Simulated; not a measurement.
# Notes on Cs2ScAgCl6

```xyz
10
Lattice="0.0942 5.2173 5.4103 5.2005 0.2028 5.3016 5.2924 5.2005 0.1109" Properties=species:S:1:pos:R:3 pbc="T T T"
Sc    5.2124    0.2807    5.3234
Ag    5.2562    5.3215    5.4130
Cs    7.9298    7.9803    8.1701
Cs    2.5920    2.6196    2.7188
Cl    5.1688    5.3336    8.1229
Cl    5.3270    5.1937    2.7510
Cl    7.8621    5.2495    5.4600
Cl    2.6512    5.2197    5.4680
Cl    5.3308    7.9494    5.5089
Cl    5.2745    2.6385    5.3106
```

The numbers come from plane-wave PAW DFT: PBE, no spin polarisation, 420 eV, 3×3×3 Γ-centred k points, fermi-dirac occupations (width 0.1 eV). Nothing was relaxed.

**Question.** Is it stable against the elements?

**Answer.** -1.80 eV an atom against the elements' usual phases (free molecules for gases, crystals otherwise, with no correction for O₂ or N₂), so it is bound against them; other compounds may still compete. Relaxing would lower it.

**Question.** Metal or insulator? Give the gap.

**Answer.** The gap on the k mesh is 2.75 eV; the mesh may miss the band edges, so the true gap of this level can be smaller.

**Question.** Is the cell too large or too small?

**Answer.** The pressure is 1.2 GPa (compression positive), so with the atoms held at these fractions the cell would first expand; the forces are large, so a full relaxation may end otherwise. The principal stresses 0.0, 0.8, 2.9 GPa differ, so its shape would change too.

**Question.** Which element gives electrons and which takes them?

**Answer.** Bader charges in e: Cs +0.87, Sc +1.93, Ag +0.62, Cl -0.73 to -0.68. In the mean Sc gives up most and Cl takes most.

Origin: a cell with some sites substituted, so it need not be a known compound. Caveats: an odd or shifted mesh can miss the band edges, so this level's true gap may be smaller.

The run behind this (10 atoms in its input) took 49 s of wall time on 2 threads (processor not recorded). The program was a development build.
